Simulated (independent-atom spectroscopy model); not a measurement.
Photoelectron survey of BaThO₃

Material: BaThO₃, density 7.708 g/cm³ (from a cell in the Crystallography Open Database). Peak areas are calculated for a homogeneous solid (computed cross sections, dipole angular factors, TPP-2M paths, tabulated binding energies of the elements, no chemical shifts). The TPP-2M gap parameter is set to 0, which shortens the paths if the solid is an insulator. At this photon energy non-dipole terms are ignored and TPP-2M is extrapolated. Listed are full shells bound by more than 14 eV, with kinetic energy above 150 eV and area above 1 % of the strongest (a doublet is listed only if both partners pass the cuts on binding and kinetic energy, and then whole if its stronger partner passes 1 %); Auger lines and the 2s levels of N, O and F are left out, and shallow levels are bands in real solids.

Conditions: photon energy 5414.7 eV, 45° between source and analyser.

Peaks as binding energy (eV) (assignment, relative intensity): 16.6 (Th 6p3/2, 1.2), 24.5 (Th 6p1/2, 0.64), 85.4 (Th 5d5/2, 6.9), 89.9 (Ba 4d5/2, 2.9), 92.5 (Th 5d3/2, 5.2), 92.6 (Ba 4d3/2, 2.1), 178.6 (Ba 4p3/2, 5.9), 182.0 (Th 5p3/2, 6.8), 192.0 (Ba 4p1/2, 3.3), 229.0 (Th 5p1/2, 3.4), 253.5 (Ba 4s, 3.3), 290.0 (Th 5s, 2.8), 333.1 (Th 4f7/2, 11.7), 342.4 (Th 4f5/2, 9.5), 532.0 (O 1s, 6.0), 675.2 (Th 4d5/2, 34.8), 712.1 (Th 4d3/2, 25.6), 780.5 (Ba 3d5/2, 15.1), 795.7 (Ba 3d3/2, 10.8), 966.4 (Th 4p3/2, 25.7), 1063.0 (Ba 3p3/2, 25.0), 1137.0 (Ba 3p1/2, 13.8), 1168.0 (Th 4p1/2, 11.7), 1293.0 (Ba 3s, 11.6), 1330.0 (Th 4s, 8.6), 3332.0 (Th 3d5/2, 100.0), 3491.0 (Th 3d3/2, 70.8), 4046.0 (Th 3p3/2, 40.3), 4830.0 (Th 3p1/2, 9.0), 5182.0 (Th 3s, 3.0).

Task: How do the shares of the listed intensity compare with the atomic fractions?

Result: Th: 79.1 % of the intensity, 20.0 % of the atoms; Ba: 19.7 % of the intensity, 20.0 % of the atoms; O: 1.3 % of the intensity, 60.0 % of the atoms. Subshell cross sections and mean free paths differ from peak to peak.
